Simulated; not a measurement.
SiO₂ (space group Fd-3m)

```yaml
crystal:
  lattice:
    - [0.00000, 3.68909, 3.68909]
    - [3.68909, 0.00000, 3.68909]
    - [3.68909, 3.68909, 0.00000]
  atoms:
    - { symbol: Si, position: [0.75000, 0.75000, 0.75000] }
    - { symbol: Si, position: [0.50000, 0.50000, 0.50000] }
    - { symbol: O, position: [0.62500, 0.62500, 0.12500] }
    - { symbol: O, position: [0.62500, 0.12500, 0.62500] }
    - { symbol: O, position: [0.62500, 0.62500, 0.62500] }
    - { symbol: O, position: [0.12500, 0.62500, 0.62500] }
```

A phonon eigenvector at Γ is frozen into this cell: atom i moves by Q times the vector below, so Q is the largest atomic displacement, in Å. The cell is held. It is one choice among 2 degenerate patterns.

| atom | x | y | z |
|---|---|---|---|
| O3 | -0.285 | -0.520 | -0.805 |
| O4 | -0.285 | 0.520 | 0.805 |
| O5 | 0.285 | 0.520 | -0.805 |
| O6 | 0.285 | -0.520 | 0.805 |

Atoms not listed stay in place.

Computed with LDA (plane waves to 420 eV, PAW, scalar-relativistic). k mesh 8×8×8 (Γ-centred), Fermi-Dirac smearing 0.05 eV. SiO2 was relaxed with its symmetry unable to fall. This is a high-temperature form of SiO2.

```
Q (Å)   −dE/dQ from forces (eV/Å)
------  -------------------------
-0.100                      2.851
-0.083                      2.364
-0.067                      1.884
-0.050                      1.408
-0.033                      0.937
-0.017                      0.468
0.000                       0.000
0.017                      -0.468
0.033                      -0.937
0.050                      -1.408
0.067                      -1.884
0.083                      -2.364
0.100                      -2.851
```

**Question.** What harmonic wavenumber does the curvature at Q = 0 give?

**Answer.** 345 cm⁻¹. E″ = 28.06 eV/Å², M = Σ mᵢ|uᵢ|² = 64.0 u, ν̃ = 521.5·√(|E″|/M).

(For displaced atoms, the force is minus the slope of the energy, and its curvature is a force constant, which sets phonon frequencies.)
